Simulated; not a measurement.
Input:

Input:
```yaml
crystal:
  lattice:
    - [4.3193179309, 0.0, 0.0]
    - [-2.1596589655, 3.7406390552, 0.0]
    - [0.0, 0.0, 5.5206693789]
  atoms:
    - { symbol: Pt, position: [0.0, 0.0, 0.5] }
    - { symbol: Pt, position: [0.0, 0.0, 0.0] }
    - { symbol: Pb, position: [0.3333333333, 0.6666666667, 0.25] }
    - { symbol: Pb, position: [0.6666666667, 0.3333333333, 0.75] }
kpoints:
  mp_grid: { grid: [11, 11, 8] }
hamiltonian:
  xc: r2scan
  pseudopotentials: { kind: paw }
scf:
  occupations: { method: gaussian, width: 0.1 }
relax:
  f_tol: 0.01
  max_steps: 60
  cell: { stress_tol: 0.008 }
output: { eigenvalues: true }
```

Output (shortened):

```
Pseudopotential: Pt, paw, valence charge 18
Pseudopotential: Pb, paw, valence charge 14
Functional definition: r2SCAN
Crystal: 4 atoms, lattice volume = 89.198 Å³
Basis set: ecut = 500 eV, 2247 PW (Γ), exchange–correlation on 128×128×180 points (64 copies of the dense FFT grid, shifted against one another)
Bands: 39, of which v1, the nominal top of the filled ones, is band 32 counted from 1 (31 counted from 0)
Symmetry: 24 space group operations
Space group: P63/mmc (ITA 194), of the structure as read, at distance tolerance 4.5e-5 Å
k-points: 80 of 968
SCF iter   1: F=—  HF=-48916.523980 eV  |F-HF|=—  |Δ(HF+E_count)|=         —  Δρ=1.13e-2  dr2=1.27e-1  dr2_τ=3.87e-2  ethr=1.77e-3  ⟨swp⟩=7.2  Hψ=13058  notcnv=0  defer=7
preconditioner: auto → LDOS
SCF iter   2: F=—  HF=-48916.534441 eV  |F-HF|=—  |Δ(HF+E_count)|=   1.05e-2  Δρ=7.66e-3  dr2=4.95e-2  dr2_τ=1.29e-2  ethr=1.98e-4  ⟨swp⟩=2.0  Hψ=6109  notcnv=0  defer=136
SCF iter   3: F=—  HF=-48916.520438 eV  |F-HF|=—  |Δ(HF+E_count)|=   1.40e-2  Δρ=1.09e-3  dr2=1.54e-3  dr2_τ=9.96e-5  ethr=7.74e-5  ⟨swp⟩=2.0  Hψ=5530  notcnv=0  defer=136
SCF iter   4: F=—  HF=-48916.520299 eV  |F-HF|=—  |Δ(HF+E_count)|=   1.39e-4  Δρ=1.84e-4  dr2=2.30e-5  dr2_τ=4.31e-6  ethr=2.41e-6  ⟨swp⟩=2.0  Hψ=3869  notcnv=0  defer=136
SCF iter   5: F=—  HF=-48916.520306 eV  |F-HF|=—  |Δ(HF+E_count)|=   6.96e-6  Δρ=5.83e-5  dr2=2.70e-6  dr2_τ=6.62e-7  ethr=3.60e-8  ⟨swp⟩=2.0  Hψ=5165  notcnv=0  defer=136
SCF iter   6: F=-48916.520306 eV  HF=-48916.520306 eV  |F-HF|=1.14e-7  |Δ(HF+E_count)|=   4.90e-7  Δρ=1.00e-5  dr2=6.38e-8  dr2_τ=4.96e-9  ethr=1.56e-10  ⟨swp⟩=9.9  Hψ=18369  notcnv=0
SCF 1 converged in 6 iterations: F = -48916.520306 eV  dr2 = 6.38e-8
relax step   1: F+E_penalty+E_count = -48916.52030638 eV  Δ(F+E_penalty+E_count) = +0.000e0 eV  max|allowed force component| = 3.701e-17 eV/Å  Δτ_max = 0.0000 Å  P = +0.121 GPa  Ω = 89.198 Å³  (6 SCF iters, dr2 threshold 1.00e-7 eV, accepted)
Crystal: 4 atoms, lattice volume = 89.465 Å³
iter 1 solved again at ethr=1.76e-7 eV; its pass at ethr=3.10e-3 eV (dr2=1.13e-4 eV) is discarded
SCF iter   1: F=—  HF=-48916.519247 eV  |F-HF|=—  |Δ(HF+E_count)|=         —  Δρ=3.05e-4  dr2=1.09e-4  dr2_τ=7.14e-4  ethr=1.76e-7  ⟨swp⟩=3.0  Hψ=14930  notcnv=0
preconditioner: auto → LDOS
SCF iter   2: F=—  HF=-48916.520231 eV  |F-HF|=—  |Δ(HF+E_count)|=   9.85e-4  Δρ=3.16e-4  dr2=1.07e-4  dr2_τ=2.08e-5  ethr=1.70e-7  ⟨swp⟩=2.0  Hψ=5520  notcnv=0
SCF iter   3: F=—  HF=-48916.520207 eV  |F-HF|=—  |Δ(HF+E_count)|=   2.47e-5  Δρ=3.82e-5  dr2=1.37e-6  dr2_τ=1.31e-7  ethr=1.68e-7  ⟨swp⟩=2.0  Hψ=3957  notcnv=0
SCF iter   4: F=—  HF=-48916.520203 eV  |F-HF|=—  |Δ(HF+E_count)|=   3.60e-6  Δρ=7.51e-6  dr2=5.61e-8  dr2_τ=7.51e-9  ethr=2.14e-9  ⟨swp⟩=2.1  Hψ=4196  notcnv=0
SCF iter   5: F=-48916.520203 eV  HF=-48916.520203 eV  |F-HF|=1.81e-8  |Δ(HF+E_count)|=   1.84e-8  Δρ=4.27e-6  dr2=2.25e-8  dr2_τ=1.35e-9  ethr=6.50e-11  ⟨swp⟩=6.0  Hψ=12204  notcnv=0
SCF 2 converged in 5 iterations: F = -48916.520203 eV  dr2 = 2.25e-8
relax step   2: F+E_penalty+E_count = -48916.52020295 eV  Δ(F+E_penalty+E_count) = +1.034e-4 eV  max|allowed force component| = 2.797e-17 eV/Å  Δτ_max = 0.0000 Å  P = -0.195 GPa  Ω = 89.465 Å³  energy of the carried Pulay correction = -4.537e-5 eV  (5 SCF …
Crystal: 4 atoms, lattice volume = 89.303 Å³
iter 1 solved again at ethr=5.50e-8 eV; its pass at ethr=3.10e-3 eV (dr2=3.52e-5 eV) is discarded
SCF iter   1: F=—  HF=-48916.519986 eV  |F-HF|=—  |Δ(HF+E_count)|=         —  Δρ=1.71e-4  dr2=3.26e-5  dr2_τ=2.60e-4  ethr=5.50e-8  ⟨swp⟩=3.0  Hψ=15052  notcnv=0
preconditioner: auto → LDOS
SCF iter   2: F=—  HF=-48916.520350 eV  |F-HF|=—  |Δ(HF+E_count)|=   3.64e-4  Δρ=1.80e-4  dr2=3.50e-5  dr2_τ=6.57e-6  ethr=5.10e-8  ⟨swp⟩=2.0  Hψ=5530  notcnv=0
SCF iter   3: F=—  HF=-48916.520345 eV  |F-HF|=—  |Δ(HF+E_count)|=   5.49e-6  Δρ=2.36e-5  dr2=5.75e-7  dr2_τ=4.79e-8  ethr=5.10e-8  ⟨swp⟩=2.0  Hψ=3968  notcnv=0
SCF iter   4: F=—  HF=-48916.520330 eV  |F-HF|=—  |Δ(HF+E_count)|=   1.48e-5  Δρ=4.18e-6  dr2=1.46e-8  dr2_τ=2.74e-9  ethr=8.98e-10  ⟨swp⟩=2.0  Hψ=4070  notcnv=0
SCF iter   5: F=—  HF=-48916.520330 eV  |F-HF|=—  |Δ(HF+E_count)|=   5.72e-9  Δρ=2.20e-6  dr2=5.69e-9  dr2_τ=3.80e-10  ethr=2.28e-11  ⟨swp⟩=2.2  Hψ=5165  notcnv=0
SCF iter   6: F=—  HF=-48916.520330 eV  |F-HF|=—  |Δ(HF+E_count)|=   1.11e-9  Δρ=8.04e-7  dr2=8.14e-10  dr2_τ=5.44e-11  ethr=8.90e-12  ⟨swp⟩=2.8  Hψ=4970  notcnv=0
SCF iter   7: F=—  HF=-48916.520330 eV  |F-HF|=—  |Δ(HF+E_count)|=  1.31e-10  Δρ=6.47e-8  dr2=3.32e-12  dr2_τ=1.01e-12  ethr=1.27e-12  ⟨swp⟩=2.0  Hψ=4009  notcnv=0
SCF iter   8: F=-48916.520330 eV  HF=-48916.520330 eV  |F-HF|=1.46e-11  |Δ(HF+E_count)|=    0.00e0  Δρ=1.27e-8  dr2=1.24e-13  dr2_τ=1.93e-14  ethr=1.00e-12  ⟨swp⟩=5.8  Hψ=13062  notcnv=0
SCF 3 converged in 8 iterations: F = -48916.520330 eV  dr2 = 1.24e-13
relax step   3: F+E_penalty+E_count = -48916.52032989 eV  Δ(F+E_penalty+E_count) = -2.351e-5 eV  max|allowed force component| = 1.983e-17 eV/Å  Δτ_max = 0.0000 Å  P = -0.001 GPa  Ω = 89.303 Å³  energy of the carried Pulay correction = -1.756e-5 eV  (8 SCF iters, accepted)
Crystal: 4 atoms, lattice volume = 89.303 Å³
iter 1 solved again at ethr=3.09e-8 eV; its pass at ethr=3.10e-3 eV (dr2=1.98e-5 eV) is discarded
SCF iter   1: F=—  HF=-48916.520348 eV  |F-HF|=—  |Δ(HF+E_count)|=         —  Δρ=2.19e-6  dr2=5.67e-10  dr2_τ=6.51e-9  ethr=3.09e-8  ⟨swp⟩=4.0  Hψ=22582  notcnv=0
preconditioner: auto → LDOS
SCF iter   2: F=—  HF=-48916.520351 eV  |F-HF|=—  |Δ(HF+E_count)|=   2.19e-6  Δρ=5.64e-7  dr2=3.08e-10  dr2_τ=5.98e-11  ethr=1.00e-12  ⟨swp⟩=3.8  Hψ=8080  notcnv=0
SCF iter   3: F=—  HF=-48916.520351 eV  |F-HF|=—  |Δ(HF+E_count)|=  2.18e-11  Δρ=1.98e-7  dr2=3.09e-11  dr2_τ=1.45e-11  ethr=1.00e-12  ⟨swp⟩=2.0  Hψ=3944  notcnv=0
SCF iter   4: F=—  HF=-48916.520351 eV  |F-HF|=—  |Δ(HF+E_count)|=  3.64e-11  Δρ=4.44e-8  dr2=1.62e-12  dr2_τ=1.81e-13  ethr=1.00e-12  ⟨swp⟩=1.0  Hψ=3120  notcnv=0
SCF iter   5: F=-48916.520351 eV  HF=-48916.520351 eV  |F-HF|=1.46e-11  |Δ(HF+E_count)|=  7.28e-12  Δρ=1.02e-8  dr2=9.99e-14  dr2_τ=6.44e-15  ethr=1.00e-12  ⟨swp⟩=6.9  Hψ=13857  notcnv=0
SCF 4 converged in 5 iterations: F = -48916.520351 eV  dr2 = 9.99e-14
relax step   4: F+E_penalty+E_count = -48916.52035065 eV  Δ(F+E_penalty+E_count) = -2.076e-5 eV  max|allowed force component| = 1.850e-17 eV/Å  Δτ_max = 0.0000 Å  P =  0.000 GPa  Ω = 89.303 Å³  stress off target by 1.06e-3 GPa  SCF on the basis re-selected at …
basis re-selected at this cell: Δ(F+E_penalty+E_count) = -2.076e-5 eV, ΔP = +0.000 GPa vs the last step
the relaxation is at rest under the 24 symmetry operations that the run kept from its start: a minimum is not shown …
SCF converged after 5 iterations
Stability not checked: this state was not tested for a lower state beside it, because too few of the mixer's solves of this state at the end of the SCF gave a …
Free energy (F): -48916.520351 eV
Harris-Foulkes:  -48916.520351 eV  (|F-HF|=1.46e-11)
Internal energy: -48916.511431 eV  (E = F + TS)
E sigma→0 (E₀):  -48916.515891 eV
Entropy (-TS):   -0.008920 eV (-2.230 meV/atom)
Fermi energy:    14.940860 eV
--- Per-component energies (eV) ---
  E_band       = -556.335420
  E_kinetic    = 1860.873761
  E_local      = -6207.104593  (includes V_loc(G=0)·N_el)
  E_nonlocal   = 1108.290655
  E_hartree    = 2440.540566
  E_xc         = -915.069731
  E_vxc        = -964.342527  (∫ρ·V_xc dr)
  E_paw        = -39837.977943  (= ΣΔE_a)
  E_vpaw       = -1299.937059  (= ΣTr[D̂ρ^β])
  E_aug_tail   = 0.000360  (compensation charges beyond the density's cutoff)
  E_vtau       = 64.802826  (kinetic-family band-sum trace: ∫τ·v_τ [+ j·A + Jᵃ·Aᵃ] dr)
  E_ewald      = -7367.532523
  E_core_change = 1.468016  (= ΣΔE_core)
  E_smearing   = -0.008920  (= −TS)
  E_closure    = 0.000000  (closes the sum)
  Σ components = -48916.520351   (vs F -48916.520351, Δ=0.00e0)
  [band-id]    e_kinetic+e_local+e_nonlocal+2·e_hartree+e_vxc+e_vpaw+e_augmentation_tail+e_vtau = -556.335445   (vs E_band -556.335420, Δ=-2.55e-5)
--- Forces (eV/Å), atoms counted from 1 ---
  atom   1  Pt     0.00000000     0.00000000     0.00000000
  atom   2  Pt     0.00000000     0.00000000     0.00000000
  atom   3  Pb     0.00000000     0.00000000     0.00000000
  atom   4  Pb     0.00000000     0.00000000     0.00000000
  max |Σ_I F_I| component: 2.31e-18 eV/Å
--- Stress (GPa, compression-positive) ---
       -0.001061       0.000000       0.000000
        0.000000      -0.001061       0.000000
        0.000000       0.000000       0.000971
  P = ⅓ Tr σ = -0.0004 GPa (-0.004 kbar)
--- Band table (eV; the first three rows and the last of 80) ---
  k-point 0: bands = ["-85.3098", "-85.2959", "-39.1722", "-38.9391", "-38.9391", "-38.9112", "-38.9112", "-38.8849", "-2.6640", "-2.6640", "-2.5790", "-2.5586", "-2.5586", "-2.5296", "-2.5296", "-2.5256", "-2.4736", "-2.4736", "3.0770", "7.2524", "9.3974", …
  k-point 1: bands = ["-85.3092", "-85.2964", "-39.1614", "-38.9380", "-38.9380", "-38.9123", "-38.9123", "-38.8960", "-2.6595", "-2.6595", "-2.5765", "-2.5615", "-2.5615", "-2.5282", "-2.5282", "-2.5271", "-2.4771", "-2.4771", "3.1651", "6.7966", "9.8122", …
  k-point 2: bands = ["-85.3077", "-85.2980", "-39.1307", "-38.9350", "-38.9350", "-38.9275", "-38.9153", "-38.9153", "-2.6467", "-2.6467", "-2.5704", "-2.5704", "-2.5695", "-2.5317", "-2.5240", "-2.5240", "-2.4862", "-2.4862", "3.4268", "5.9709", "10.1681", …
  k-point 79: bands = ["-85.3028", "-85.3028", "-39.0295", "-39.0295", "-38.9263", "-38.9263", "-38.9258", "-38.9258", "-2.6122", "-2.6122", "-2.5853", "-2.5853", "-2.5258", "-2.5258", "-2.5137", "-2.5137", "-2.4827", "-2.4827", "5.8370", "5.8370", "10.1114", …
--- Relaxed structure (3 steps of the walk, 2 accepted, 1 SCFs on fresh bases) ---
  F+E_penalty+E_count = -48916.52035065 eV   max|allowed force component| = 1.850e-17 eV/Å   (the final SCF, on the basis selected at the relaxed cell)
  cell:  # Å, volume = 89.3026 Å³
    - [4.321622909853099, 2.8882920483409872e-11, 0.0]
    - [-2.160811454951563, 3.742635225495169, 0.0]
    - [0.0, 0.0, 5.521278286117562]
  atoms:
    - { symbol: Pt, position: [0.0, 0.0, 0.5] }
    - { symbol: Pt, position: [0.0, 0.0, 0.0] }
    - { symbol: Pb, position: [0.3333333333333333, 0.6666666666666669, 0.25] }
    - { symbol: Pb, position: [0.6666666666666667, 0.3333333333333333, 0.7500000000000001] }
```

Cost: very roughly 2.1 core-minutes on shared cores.

Space group P6_3/mmc (NiAs type). The workflow started from a Materials Project entry (that database holds measured and hypothetical structures alike); the Crystallography Open Database files this formula in space group No. 194, but the cells were not matched. Whether it is the stable phase at ambient conditions was not checked. The r²SCAN relaxation kept the symmetry of its start; its stability against distortions is not shown here. No spin polarisation was allowed. Spin–orbit coupling is left out wherever it is not named.

Potentials: the later of the program's two PAW sets.

The program is a plane-wave DFT code.
